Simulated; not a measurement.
**TiGe$_{2}$: Si on the Ge sites**

Computed with DFT PBEsol, scalar-relativistic, plane waves, PAW. Settings: 420 eV cutoff, 8×6×6 k-mesh, Gaussian smearing of 0.10 eV, no spin polarisation.

The relaxed crystal:

```
Ti Ge
1.0
    -4.99583    0.00000    0.00000
     0.00000   -4.36184    4.26564
     0.00000    4.36184    4.26564
Ti Ge
4 8
Direct
  0.50000 0.50000 0.50000
  0.00000 0.00000 0.00000
  0.75000 0.00000 0.50000
  0.25000 0.50000 0.00000
  0.50000 0.16882 0.16882
  0.00000 0.66882 0.66882
  0.50000 0.83118 0.83118
  0.00000 0.33118 0.33118
  0.25000 0.83118 0.33118
  0.75000 0.33118 0.83118
  0.25000 0.16882 0.66882
  0.75000 0.66882 0.16882
```

Si takes some of the 8 Ge sites (atoms counted from 1 in the order above); cell and atoms are relaxed within the symmetry of each ordered start. The mixing energy is per mixed site over the two end members in this structure and cell, which needn't be the stable phases, so a gain doesn't show that the mixture is stable. These are small ordered cells, not random alloys.

(1) Give the relaxed cell with Si on sites 5 6 7 8 9 10.

Answers

(1)
```xyz
12
Lattice="-4.8177 0.0017 0.0000 0.0015 -4.2793 4.1351 -0.0015 4.2793 4.1351" Properties=species:S:1:pos:R:3 pbc="T T T"
Ti   -2.4089    0.0009    4.1451
Ti    0.0000    0.0000    0.0100
Ti   -3.6141    2.1409    2.0691
Ti   -1.2037   -2.1392    2.0691
Si   -2.4089    0.0009    1.3496
Si   -4.8177    0.0017    5.4848
Si   -2.4089    0.0009    6.8886
Si   -4.8177    0.0017    2.7535
Si   -1.2037   -2.1392    4.8516
Si   -3.6141    2.1409    4.8516
Ge   -1.2052    2.1401    3.4391
Ge   -3.6125   -2.1384    3.4391
```
Mixing energy 24.7 meV/site, space group C2 (5).

Cost: 7 runs of about 25 core-minutes in all, on Intel Xeon 6975P-C (Granite Rapids) (shared hosts).